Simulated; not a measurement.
CdS (wurtzite, space group No. 186) at seven volumes, PBE in a plane-wave PAW code, shape and atoms relaxed at each. One row is withheld.

| V (Å³/atom) | P (GPa) | gap on the k-mesh (eV) |
|---|---|---|
| 23.698 | 6.23 | 1.33 |
| 24.480 | 3.80 | 1.25 |
| 25.261 | 1.74 | 1.18 |
| 26.042 | 0.00 | 1.11 |
| 26.823 | ? | ? |
| 27.605 | -2.71 | 0.97 |
| 28.386 | -3.76 | 0.90 |

Problem. Fit the shown pressures and predict the withheld one.

Solution. Third-order Birch–Murnaghan: P = (3/2)B₀(x^(7/2) − x^(5/2))[1 + (3/4)(B′ − 4)(x − 1)] with x = (V₀/V)^(2/3). Least squares on the six rows gives V₀ = 26.044 Å³/atom, B₀ = 53.17 GPa, B′ = 4.58. At V = 26.823, x = 0.9805 and P = -1.46 GPa. The run itself gave -1.47 GPa.

Problem. Do the same for the gap.

Solution. A parabola in y = ln(V/V₀) gives E_g = 1.11 + (-2.4)y + (0)y² eV; at y = 0.0295 that is 1.04 eV. The run gave 1.04 eV.

Space group P6_3mc (wurtzite). Symmetry was held in the PBE relaxation. Spin–orbit coupling is left out wherever it is not named.

Potentials: the earlier of the program's two PAW sets.
